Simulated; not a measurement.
A: hypothetical WGe (rock salt), a = 5.0977 Å, b = 5.0977 Å, c = 5.0977 Å, α = 90.00°, β = 90.00°, γ = 90.00°
B: CaO (rock salt), a = b = c = 4.767 Å, α = β = γ = 90.00°
C: CuI (zinc blende), a = b = c = 5.9394 Å, α = β = γ = 90.00°
D: CsSnBr3 (cubic perovskite), a = b = c = 5.764 Å, α = β = γ = 90.00°

Scan: energy over volume and axial ratio (atoms clamped). All come from one method, each on a k mesh of its own. All were relaxed with their symmetry unable to fall. CsSnBr3 is in its cubic perovskite phase, which forms at about room temperature and above; the calculation is static. CuI is run without spin polarisation. Spin-orbit coupling is left out. WGe is run without spin polarisation. WGe was placed on the rocksalt prototype; in this space group it isn't among the measured cells at hand, so it is a hypothetical phase, unless it forms under other conditions.

### Question
Rank these by shear modulus C′ = (C11 − C12)/2 (fitted) (lowest first), as PBEsol (plane waves to 420 eV, PAW, scalar-relativistic) gives it.

### Answer
C (10 GPa), D (23 GPa), B (84 GPa), A (184 GPa)

(Under strain, the slope of the energy per volume gives the stress and its curvature an elastic modulus.)
